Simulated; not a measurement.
**Question.** SiO$_{2}$ in space group P4_32_12 (No. 96; Si on 4a, O on 8b) is relaxed with r²SCAN in a plane-wave PAW code. What lattice parameters of the conventional cell result?

**Answer.** a = 4.982 Å, c = 6.920 Å.

**Question.** Give the free coordinates with the occupied sites.

**Answer.** In one choice of origin and axes:

```json
[
 {"atom": "Si", "site": "4a", "symmetry": "..2", "x": "0.1978", "y": "0.1978", "z": "0.0000"},
 {"atom": "O", "site": "8b", "symmetry": "1", "x": "0.3912", "y": "0.2617", "z": "0.1812"}
]
```

**Question.** Is it a metal or does it have a gap at this level?

**Answer.** A gap of 6.35 eV, direct.

The workflow started from a Materials Project entry (that database holds measured and hypothetical structures alike); the Crystallography Open Database files this formula in space group No. 96, but the cells were not matched. It is not the phase usual at ambient conditions (space group No. 92, 152, 154). The r²SCAN relaxation kept the symmetry of its start; of distortions, only those at the zone centre were tested.

Potentials: the earlier of the program's two PAW sets.
